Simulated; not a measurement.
ZrB2 in space group P6_3/mmc (No. 194; Zr on 2c, B on 4f) under volume change, the unnamed program at the PBEsol level (PAW), shape and atoms relaxed at each volume.

```json
[
 {"V (Å³/atom)": "10.395", "E − E(relaxed) (meV/atom)": "58.8", "P (GPa)": "19.71"},
 {"V (Å³/atom)": "10.738", "E − E(relaxed) (meV/atom)": "24.9", "P (GPa)": "12.18"},
 {"V (Å³/atom)": "11.080", "E − E(relaxed) (meV/atom)": "___", "P (GPa)": "___"},
 {"V (Å³/atom)": "11.423", "E − E(relaxed) (meV/atom)": "0.0", "P (GPa)": "0.00"},
 {"V (Å³/atom)": "11.766", "E − E(relaxed) (meV/atom)": "5.4", "P (GPa)": "-4.93"},
 {"V (Å³/atom)": "12.109", "E − E(relaxed) (meV/atom)": "___", "P (GPa)": "___"},
 {"V (Å³/atom)": "12.451", "E − E(relaxed) (meV/atom)": "44.2", "P (GPa)": "-12.87"}
]
```

Q: Fill in the missing entries.

A: 
- 12.109, E − E(relaxed) (meV/atom): 20.6
- 12.109, P (GPa): -9.17
- 11.080, E − E(relaxed) (meV/atom): 5.9
- 11.080, P (GPa): 5.68

Q: What does a third-order Birch–Murnaghan fit give for V₀, B₀ and B′?

A: V₀ = 11.42 Å³/atom, B₀ = 175 GPa, B′ = 3.7.

The start of the workflow was typed in or built on a structure type; neither database checked (COD, Materials Project) lists it. It is not the phase usual at ambient conditions (space group No. 191). The cell was relaxed with PBEsol under the symmetry of its start; whether a distortion lowers the energy is not shown. No spin polarisation was allowed.

Potentials: the earlier of the program's two PAW sets. The files were generated under PBE; for other functionals the program regenerates the frozen cores, and for LDA and PBEsol the local potential too.
